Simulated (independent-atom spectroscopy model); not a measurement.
Simulated ion backscattering from a thin film (Rutherford cross sections with L'Ecuyer screening, mean atomic weights, no energy loss or resonances); ideal resolution, and atoms about as light as the ion give no peak. Conditions: 2 MeV ⁴He ions, scattering angle 165°.

Problem. Which composition gives this spectrum?

```csv
energy (keV),relative intensity
1744,100.0
1789,28.9
1843,49.1
```

In this model the signal per atom, relative to the largest, is 0.407 for the peak at 1744, 0.590 for the peak at 1789, 1.00 for the peak at 1843.

A. PrIn₅Ir
B. Pr₂In₃Ir
C. PrIn₂Ir
D. Pr₂In₁₀Ir

Solution. A. Assignments: 1744 In, 1789 Pr, 1843 Ir. Intensity over signal per atom gives In 100.0/0.407 ≈ 250, Pr 28.9/0.590 ≈ 49, Ir 49.1/1.00 ≈ 49, in the ratio 5 : 1 : 1.
